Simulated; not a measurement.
A run. Input:

Input:
```yaml
crystal:
  lattice:
    - [0.0, 2.7101, 2.7101]
    - [2.7101, 0.0, 2.7101]
    - [2.7101, 2.7101, 0.0]
  atoms:
    - { symbol: Cu, position: [0.0, 0.0, 0.0] }
    - { symbol: Cl, position: [0.75, 0.75, 0.75] }
kpoints:
  mp_grid: { grid: [8, 8, 8] }
basis: { xc_grid: 2 }
hamiltonian:
  xc: pbe
  pseudopotentials: { paw: { folder: ./paw }, kind: paw }
scf:
  occupations: { method: gaussian, width: 0.05 }
relax:
  f_tol: 0.02
  max_steps: 150
  cell: {}
output: { eigenvalues: true }
```

Output (shortened):

```
Pseudopotential: Cu, paw, valence charge 19
Pseudopotential: Cl, paw, valence charge 7
Functional definition: PBE
Crystal: 2 atoms, lattice volume = 39.809 Å³
Basis set: ecut = 420 eV, 749 PW (Γ), exchange–correlation on 54×54×54 points (8 copies of the dense FFT grid, shifted against one another)
Bands: 17, of which v1, the nominal top of the filled ones, is band 13 counted from 1 (12 counted from 0)
Symmetry: 24 space group operations
Space group: F-43m (ITA 216), of the structure as read, at distance tolerance 3.4e-5 Å
k-points: 29 of 512 (time reversal used)
SCF iter   1: F=—  HF=-7706.296489 eV  |F-HF|=—  |Δ(HF+E_count)|=         —  Δρ=1.02e-1  dr2=3.40e0  ethr=3.10e-3  ⟨swp⟩=5.3  Hψ=2659  notcnv=0
preconditioner: auto → none
SCF iter   2: F=—  HF=-7706.603180 eV  |F-HF|=—  |Δ(HF+E_count)|=   3.07e-1  Δρ=1.73e-1  dr2=7.01e0  ethr=3.10e-3  ⟨swp⟩=3.9  Hψ=1443  notcnv=0  recentre
preconditioner: auto → LDOS
SCF iter   3: F=—  HF=-7705.552944 eV  |F-HF|=—  |Δ(HF+E_count)|=    1.05e0  Δρ=4.20e-2  dr2=5.10e-1  ethr=3.10e-3  ⟨swp⟩=3.0  Hψ=1311  notcnv=0
SCF iter   4: F=—  HF=-7705.430240 eV  |F-HF|=—  |Δ(HF+E_count)|=   1.23e-1  Δρ=4.62e-3  dr2=5.07e-3  ethr=1.96e-3  ⟨swp⟩=2.0  Hψ=971  notcnv=0
SCF iter   5: F=—  HF=-7705.454485 eV  |F-HF|=—  |Δ(HF+E_count)|=   2.42e-2  Δρ=1.58e-2  dr2=7.63e-2  ethr=1.95e-5  ⟨swp⟩=2.4  Hψ=1180  notcnv=0
SCF iter   6: F=—  HF=-7705.438907 eV  |F-HF|=—  |Δ(HF+E_count)|=   1.56e-2  Δρ=1.66e-3  dr2=6.59e-4  ethr=1.95e-5  ⟨swp⟩=3.0  Hψ=1123  notcnv=0
SCF iter   7: F=—  HF=-7705.438801 eV  |F-HF|=—  |Δ(HF+E_count)|=   1.06e-4  Δρ=5.33e-4  dr2=9.14e-5  ethr=2.54e-6  ⟨swp⟩=2.0  Hψ=846  notcnv=0
SCF iter   8: F=—  HF=-7705.438774 eV  |F-HF|=—  |Δ(HF+E_count)|=   2.73e-5  Δρ=2.07e-4  dr2=1.40e-5  ethr=3.51e-7  ⟨swp⟩=2.3  Hψ=651  notcnv=0
SCF iter  10: F=-7705.438771 eV  HF=-7705.438771 eV  |F-HF|=1.14e-8  |Δ(HF+E_count)|=   1.04e-7  Δρ=6.97e-6  dr2=1.17e-8  ethr=3.85e-10  ⟨swp⟩=5.2  Hψ=1870  notcnv=0
SCF 1 converged in 10 iterations: F = -7705.438771 eV  dr2 = 1.17e-8
relax step   1: F+E_penalty+E_count = -7705.43877114 eV  Δ(F+E_penalty+E_count) = +0.000e0 eV  max|allowed force component| = 2.313e-17 eV/Å  Δτ_max = 0.0000 Å  P = +0.081 GPa  Ω = 39.809 Å³  (10 SCF iters, dr2 threshold 1.00e-7 eV, accepted)
Crystal: 2 atoms, lattice volume = 39.835 Å³
iter 1 solved again at ethr=7.25e-10 eV; its pass at ethr=3.10e-3 eV (dr2=1.89e-7 eV) is discarded
SCF iter   1: F=—  HF=-7705.438776 eV  |F-HF|=—  |Δ(HF+E_count)|=         —  Δρ=3.07e-5  dr2=1.97e-7  ethr=7.25e-10  ⟨swp⟩=2.0  Hψ=2958  notcnv=0
preconditioner: auto → none
SCF iter   2: F=—  HF=-7705.438765 eV  |F-HF|=—  |Δ(HF+E_count)|=   1.12e-5  Δρ=1.87e-5  dr2=1.20e-7  ethr=7.25e-10  ⟨swp⟩=2.2  Hψ=841  notcnv=0
SCF iter   3: F=—  HF=-7705.438765 eV  |F-HF|=—  |Δ(HF+E_count)|=   1.88e-8  Δρ=1.61e-5  dr2=5.07e-8  ethr=4.62e-10  ⟨swp⟩=3.0  Hψ=869  notcnv=0
SCF iter   4: F=-7705.438765 eV  HF=-7705.438765 eV  |F-HF|=5.53e-9  |Δ(HF+E_count)|=   7.81e-9  Δρ=6.42e-6  dr2=7.86e-9  ethr=6.25e-11  ⟨swp⟩=3.0  Hψ=1857  notcnv=0
SCF 2 converged in 4 iterations: F = -7705.438765 eV  dr2 = 7.86e-9
relax step   2: F+E_penalty+E_count = -7705.43876515 eV  Δ(F+E_penalty+E_count) = +5.994e-6 eV  max|allowed force component| = 2.082e-17 eV/Å  Δτ_max = 0.0000 Å  P = +0.050 GPa  Ω = 39.835 Å³  energy of the carried Pulay correction = -1.639e-5 eV  (4 SCF …
Crystal: 2 atoms, lattice volume = 39.835 Å³
iter 1 solved again at ethr=1.88e-6 eV; its pass at ethr=3.10e-3 eV (dr2=4.88e-4 eV) is discarded
SCF iter   1: F=—  HF=-7705.438807 eV  |F-HF|=—  |Δ(HF+E_count)|=         —  Δρ=2.29e-5  dr2=1.16e-7  ethr=1.88e-6  ⟨swp⟩=3.0  Hψ=3898  notcnv=0
preconditioner: auto → none
SCF iter   2: F=—  HF=-7705.438805 eV  |F-HF|=—  |Δ(HF+E_count)|=   2.40e-6  Δρ=2.57e-5  dr2=1.94e-7  ethr=4.47e-10  ⟨swp⟩=2.9  Hψ=1050  notcnv=0
SCF iter   3: F=—  HF=-7705.438805 eV  |F-HF|=—  |Δ(HF+E_count)|=   4.50e-8  Δρ=1.69e-5  dr2=5.82e-8  ethr=4.47e-10  ⟨swp⟩=2.0  Hψ=841  notcnv=0
SCF iter   4: F=—  HF=-7705.438805 eV  |F-HF|=—  |Δ(HF+E_count)|=   7.47e-9  Δρ=8.43e-6  dr2=1.66e-8  ethr=2.24e-10  ⟨swp⟩=2.0  Hψ=611  notcnv=0
SCF iter   5: F=—  HF=-7705.438805 eV  |F-HF|=—  |Δ(HF+E_count)|=   2.27e-9  Δρ=3.77e-6  dr2=3.50e-9  ethr=6.38e-11  ⟨swp⟩=1.0  Hψ=494  notcnv=0
SCF iter   6: F=—  HF=-7705.438805 eV  |F-HF|=—  |Δ(HF+E_count)|=  6.05e-10  Δρ=6.08e-7  dr2=1.08e-10  ethr=1.35e-11  ⟨swp⟩=2.0  Hψ=635  notcnv=0
SCF iter   7: F=-7705.438805 eV  HF=-7705.438805 eV  |F-HF|=1.82e-12  |Δ(HF+E_count)|=  2.09e-11  Δρ=3.65e-8  dr2=5.46e-13  ethr=1.00e-12  ⟨swp⟩=5.0  Hψ=2543  notcnv=0
SCF 3 converged in 7 iterations: F = -7705.438805 eV  dr2 = 5.46e-13
relax step   3: F+E_penalty+E_count = -7705.43880479 eV  Δ(F+E_penalty+E_count) = -3.964e-5 eV  max|allowed force component| = 2.429e-17 eV/Å  Δτ_max = 0.0000 Å  P = +0.050 GPa  Ω = 39.835 Å³  stress off target by 4.97e-2 GPa  SCF on the basis re-selected at …
basis re-selected at this cell: Δ(F+E_penalty+E_count) = -3.964e-5 eV, ΔP =  0.000 GPa vs the last step
the relaxation is at rest under the 24 symmetry operations that the run kept from its start: a minimum is not shown …
SCF converged after 7 iterations
Free energy (F): -7705.438805 eV
Harris-Foulkes:  -7705.438805 eV  (|F-HF|=1.82e-12)
Internal energy: -7705.438805 eV  (E = F + TS)
E sigma→0 (E₀):  -7705.438805 eV
Fermi energy:    7.444741 eV
--- Per-component energies (eV) ---
  E_band       = -523.212954
  E_kinetic    = 412.441595
  E_local      = -6327.021704  (includes V_loc(G=0)·N_el)
  E_nonlocal   = 938.432959
  E_hartree    = 2709.547630
  E_xc         = -173.815042
  E_vxc        = -202.102118  (∫ρ·V_xc dr)
  E_paw        = -2485.276466  (= ΣΔE_a)
  E_vpaw       = -764.060036  (= ΣTr[D̂ρ^β])
  E_aug_tail   = 0.001056  (compensation charges beyond the density's cutoff)
  E_ewald      = -2779.748833
  E_smearing   =  0.000000  (= −TS)
  E_closure    = 0.000000  (closes the sum)
  Σ components = -7705.438805   (vs F -7705.438805, Δ=0.00e0)
  [band-id]    e_kinetic+e_local+e_nonlocal+2·e_hartree+e_vxc+e_vpaw+e_augmentation_tail = -523.212988   (vs E_band -523.212954, Δ=-3.35e-5)
--- Forces (eV/Å), atoms counted from 1 ---
  atom   1  Cu     0.00000000     0.00000000     0.00000000
  atom   2  Cl     0.00000000     0.00000000     0.00000000
  max |Σ_I F_I| component: 6.48e-17 eV/Å
--- Stress (GPa, compression-positive) ---
        0.049683       0.000000       0.000000
        0.000000       0.049683       0.000000
        0.000000       0.000000       0.049683
  P = ⅓ Tr σ = 0.0497 GPa (0.497 kbar)
--- Band table (eV; the first three rows and the last of 29) ---
  k-point 0: bands = ["-103.8628", "-61.2909", "-61.2909", "-61.2909", "-9.8290", "2.2624", "2.2624", "2.2624", "5.7111", "5.7111", "7.1792", "7.1792", "7.1792", "7.7052", "13.8286", "13.8286", "13.8286"]
  k-point 1: bands = ["-103.8629", "-61.2910", "-61.2910", "-61.2910", "-9.7688", "1.9620", "2.2663", "2.2663", "5.7023", "5.7023", "6.8132", "7.1075", "7.1075", "8.3652", "13.4934", "14.0254", "14.0254"]
  k-point 2: bands = ["-103.8629", "-61.2912", "-61.2910", "-61.2910", "-9.6179", "1.3339", "2.2733", "2.2733", "5.7030", "5.7030", "6.3529", "6.9275", "6.9275", "9.3578", "13.1791", "14.3257", "14.3257"]
  k-point 28: bands = ["-103.8628", "-61.2913", "-61.2912", "-61.2911", "-9.2462", "1.1405", "1.4425", "2.0525", "5.5268", "5.6203", "5.8831", "6.0785", "6.4062", "12.2146", "12.3419", "14.5532", "14.9448"]
--- Relaxed structure (2 steps of the walk, 2 accepted, 1 SCFs on fresh bases) ---
  F+E_penalty+E_count = -7705.43880479 eV   max|allowed force component| = 2.429e-17 eV/Å   (the final SCF, on the basis selected at the relaxed cell)
  cell:  # Å, volume = 39.8349 Å³
    - [0.0, 2.710678282591712, 2.710678282591712]
    - [2.710678282591712, 0.0, 2.710678282591712]
    - [2.710678282591712, 2.710678282591712, 0.0]
  atoms:
    - { symbol: Cu, position: [0.0, 0.0, 0.0] }
    - { symbol: Cl, position: [0.75, 0.75, 0.75] }
```

Cost: around 15 core-seconds (rough) on shared cores.

Symmetry was held in the PBE relaxation. No spin polarisation was allowed.

Potentials: the earlier of the program's two PAW sets.

The program is a plane-wave DFT code.
